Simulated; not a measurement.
## Is this Nb2Te stable against decomposition?

Computed with DFT PBE, scalar-relativistic, plane waves, PAW. All cells share a 420 eV cutoff and Γ-centred k meshes spaced at most about 0.3 Å⁻¹ (about 0.25 or finer for metals, 2π included). No spin polarisation.

Formation energies are uncorrected and refer to the elements' standard structures at the same level.

All energies are static (0 K, no zero-point motion). These runs have no spin–orbit coupling, which can matter for Te. The reference form of Te is held partly by dispersion forces, which this level lacks.

The competitors are the elements and 7 reference phases of this chemical system (from databases or known types: Nb2Te3, Nb3Te, Nb3Te4, Nb5Te4, NbTe, NbTe2, NbTe4), relaxed at the same level; other known phases may be missing.

The candidate was reached from: random cell.

```
CELL_PARAMETERS angstrom
3.39233 0.00000 0.00000
0.00000 3.39233 0.00000
0.00000 0.00000 5.65463
ATOMIC_POSITIONS crystal
Nb 0.50000 0.50000 0.28395
Nb 0.50000 0.50000 0.71605
Te 0.00000 0.00000 0.00000
```

Problem. Where does it stand against these competitors?

Solution. Not stable. Its formation energy is 0.536 eV/atom. The lowest competing mixture at this composition is this:

| phase | space group | source | share of atoms | ΔE_f (eV/atom) |
| --- | --- | --- | --- | --- |
| Nb | - | element | 0.2500 | 0.000 |
| Nb5Te4 | I4/m (No. 87) | COD | 0.7500 | -0.368 |

The mixture lies at -0.276 eV/atom, and the candidate lies 0.81 eV/atom above it. The candidate matches no cell in the subsets of the Crystallography Open Database and the Materials Project at hand. The margin is far too high for a likely synthesis.
